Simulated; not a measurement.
Order or clustering in the alloy of SnO2 and PbO2, share of PbO2 0.625

Calculated with an electronic-structure code (density functional theory, PAW, plane waves); no spin–orbit coupling unless a column names it. Rutile supercells of 72 atoms, Sn9Pb15O48, each with another arrangement on the 24 mixed sites. Cell lengths and atoms (angles held) were relaxed with PBEsol at the single k point (¼, ¼, ¼) without its symmetry partners. A random alloy has 0.469 of its neighbour pairs on the mixed sites unlike.

```tsv
cell	made as	unlike share, first neighbours	second neighbours
A	random	0.583	0.500
B	clustered	0.000	0.500
C	unlike neighbours preferred	0.667	0.479
D	quasirandom	0.500	0.458
```

Q: Which arrangement is likely lowest, and does the alloy prefer like or unlike neighbours?

A: PBEsol: C.

| cell | PBEsol (meV per atom above the lowest) | volume per atom (Å³) |
| --- | --- | --- |
| A | 0.9 | 13.39 |
| B | 3.7 | 13.41 |
| C | 0.0 | 13.38 |
| D | 2.3 | 13.39 |

By PBEsol the spread is 0.27 eV for the cell, 29 meV per atom of the rarer kind; kT is 26 meV at 300 K and 86 meV at 1000 K. The PBEsol energy falls as the share of unlike first neighbours grows (correlation -0.92), so within this cell unlike neighbours are preferred.

One sample of each arrangement in one small cell. Such cells bear on short-range order within one coherent crystal, not on whether the alloy separates into two; ordered cells could also gain by a change of shape or angles that was held.

Timing: 4 timed runs behind this (inputs of 72 atoms) took 11 to 40 s of wall time each, on one NVIDIA H100 GPU, with 4 to 5 threads of AMD EPYC 7R13. Launch command of the longest: `dft run in.yaml --threads 4 --pin off --max-ram 42750MiB --runs-dir r --events-out ev --progress --plain --backend cuda --devices 0, --max-vram 37GiB`. The hosts were shared, so the times are rough. The program was a development build.
